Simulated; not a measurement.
**GdO, before and after**

The cell of GdO is invented: random cell by space group and Wyckoff sites (P-3m1, No. 164). The dimensions are guesses.

start.cif

```cif
data_structure
_symmetry_space_group_name_H-M 'P-3m1'
_symmetry_Int_Tables_number 164
_cell_length_a 3.2138
_cell_length_b 3.2138
_cell_length_c 8.1490
_cell_angle_alpha 90.000
_cell_angle_beta 90.000
_cell_angle_gamma 120.000
_cell_volume 72.89
loop_
_atom_site_label
_atom_site_type_symbol
_atom_site_symmetry_multiplicity
_atom_site_Wyckoff_symbol
_atom_site_fract_x
_atom_site_fract_y
_atom_site_fract_z
_atom_site_occupancy
Gd1 Gd 2 c 0.00000 0.00000 0.31175 1
O1 O 2 d 0.33333 0.66667 0.73382 1
```

All numbers below come from DFT PBE, scalar-relativistic, plane waves, PAW. Cutoff 420 eV, Gaussian smearing, Γ-centred meshes. Cell and atoms relax first on a coarse mesh and then on a finer one. In between, the cell is made exact in the group found at 0.06 Å. In metals the finer mesh still leaves noise of several meV/atom or more. The steps can't lower the symmetry of their start. Collinear spin, starting moments Gd 7.0 (×2) μB.

end.cif

```cif
data_structure
_symmetry_space_group_name_H-M 'P-3m1'
_symmetry_Int_Tables_number 164
_cell_length_a 3.7043
_cell_length_b 3.7043
_cell_length_c 8.0804
_cell_angle_alpha 90.000
_cell_angle_beta 90.000
_cell_angle_gamma 120.000
_cell_volume 96.02
loop_
_atom_site_label
_atom_site_type_symbol
_atom_site_symmetry_multiplicity
_atom_site_Wyckoff_symbol
_atom_site_fract_x
_atom_site_fract_y
_atom_site_fract_z
_atom_site_occupancy
Gd1 Gd 2 c 0.00000 0.00000 0.27082 1
O1 O 2 d 0.33333 0.66667 0.79792 1
```

The symmetry stays P-3m1 (No. 164). The volume per atom grows by 31.7 %, from 18.2 to 24.0 Å³. The shortest distance goes from 1.89 Å (Gd–O) to 2.21 Å (Gd–O). The ratio c/a of the conventional cell changes by a factor of 0.86. The energy falls by about 1.7 eV/atom (the start's value is from the coarse mesh).

```yaml
Volume_per_atom: 24.01 Å³
Density: 5.99 g/cm³
Formation_energy: −2.56 eV/atom
Gap_on_the_12×12×6_mesh_of_the_4-atom_cell: 0 eV (a metal)
Net_moment_per_atom: 3.52 μB
Moment_by_site: Gd 6.7 (×2) μB
```

Energies over the elements count from the elements' standard structures at the same level (O₂ as a molecule), with no fitted energy shifts.

The last run used collinear spin and Gaussian smearing of 0.10 eV. The magnetic state reached may not be the lowest. Symmetry constrained the relaxation, so the result can be a saddle point. In all, the 3 runs took 12 min on 1 thread of Intel(R) Xeon(R) Processor @ 2.50GHz (Skylake/Cascade Lake), on a shared host. Another cell of GdO relaxed alike, in Fm-3m, lies 225 meV/atom lower, so this cell isn't the stable form at this level.
